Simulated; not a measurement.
Phonons of a relaxed structure of GaIr by density-functional perturbation theory (low response-accuracy setting, no LO–TO term) at Γ and zone-boundary points with q components 0 or ½ of the primitive reciprocal vectors. The numbers are results of PBEsol (plane waves to 420 eV, PAW, scalar-relativistic), not measurements. Γ-centred k-mesh 16×16×16, Fermi–Dirac smearing 0.05 eV. The values are rounded to 5 cm⁻¹; in metals and narrow-gap cells they move by 10 % and more with mesh and smearing.

```yaml
crystal:
  lattice:
    - [3.01972, 0.00000, 0.00000]
    - [0.00000, 3.01972, 0.00000]
    - [0.00000, 0.00000, 3.01972]
  atoms:
    - { symbol: Ga, position: [0.50000, 0.50000, 0.50000] }
    - { symbol: Ir, position: [0.00000, 0.00000, 0.00000] }
```

Space group Pm-3m (No. 221), CsCl type.

| q | wavenumbers (cm⁻¹; i marks imaginary) |
|---|---|
| Γ | 0 (×3), 180 (×3) |
| X (½, 0, 0) | 85 (×2), 160, 170 (×2), 255 |
| M (½, ½, 0) | 100, 105 (×2), 150, 230 (×2) |
| R (½, ½, ½) | 140 (×3), 210 (×3) |

No instability shows at these points (nothing beyond 15i cm⁻¹, the threshold used here). Other wavevectors were not sampled, so this does not prove stability.

No spin polarisation in the result.
